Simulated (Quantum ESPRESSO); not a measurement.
Field gradients of LiNbO₃ from PBE PAW (JTH datasets; density from pw.x of a modified build of Quantum ESPRESSO, gradients reconstructed from it by a script). The input of pw.x:

```
&CONTROL
  calculation = 'scf'
  prefix = 'x'
  pseudo_dir = './pseudo'
  outdir = './out'
  tprnfor = .true.
/
&SYSTEM
  ibrav = 0
  nat = 10
  ntyp = 3
  ecutwfc = 45
  ecutrho = 180
  occupations = 'fixed'
  nbnd = 38
/
&ELECTRONS
  conv_thr = 1e-11
/
ATOMIC_SPECIES
Li 6.940 Li.GGA_PBE-JTH.UPF
Nb 92.906 Nb.GGA_PBE-JTH.UPF
O 15.999 O.GGA_PBE-JTH.UPF
CELL_PARAMETERS angstrom
    2.634720020846     1.521156313275     4.634367000000
   -2.634720020846     1.521156313275     4.634367000000
   -0.000000000000    -3.042312626549     4.634367000000
ATOMIC_POSITIONS crystal
Li     0.250000000000     0.250000000000     0.250000000000
Li     0.750000000000     0.750000000000     0.750000000000
Nb     0.500000000000     0.500000000000     0.500000000000
Nb    -0.000000000000     0.000000000000    -0.000000000000
O      0.129635000000     0.370365000000     0.750000000000
O      0.870365000000     0.629635000000     0.250000000000
O      0.750000000000     0.129635000000     0.370365000000
O      0.250000000000     0.870365000000     0.629635000000
O      0.370365000000     0.750000000000     0.129635000000
O      0.629635000000     0.250000000000     0.870365000000
K_POINTS automatic
5 5 5 0 0 0
```
Geometry: a computed entry of the Materials Project; it was not checked against measured cells. It is LiNbO3 in R-3c; whether this form has been observed was not checked. Stability against distortions was not tested. Forces on the atoms reach 0.25 eV/Å at this level. The run has no spin polarisation.

Vzz is the sum of three terms, each taken along its main axis: the smooth valence density, the ions (nucleus and frozen core) with the augmentation charges of all other spheres, and the all-electron minus smooth density in the atom's own sphere. The split hangs on the datasets.  Cores are frozen. Against all-electron runs on small test molecules, this scheme's |Vzz| missed by +6 % on Li, −2 to +6 % on O. Nb had no test against all-electron runs.

| site | smooth valence density | ions and other spheres | own sphere | Vzz (a.u.) |
|---|---|---|---|---|
| Li (atoms 1, 2) | 0.225 | -0.199 | ___ | ___ |
| Nb (atoms 3, 4) | 0.000 | -0.001 | ___ | ___ |
| O (atoms 5, 6, 7, 8, 9, 10) | -0.624 | 0.668 | ___ | ___ |

### Question
Fill in the missing entries.

### Answer

- Li (atoms 1, 2), own sphere: 0.003
- Li (atoms 1, 2), Vzz (a.u.): 0.029
- Nb (atoms 3, 4), own sphere: -0.066
- Nb (atoms 3, 4), Vzz (a.u.): -0.068
- O (atoms 5, 6, 7, 8, 9, 10), own sphere: 0.083
- O (atoms 5, 6, 7, 8, 9, 10), Vzz (a.u.): 0.126
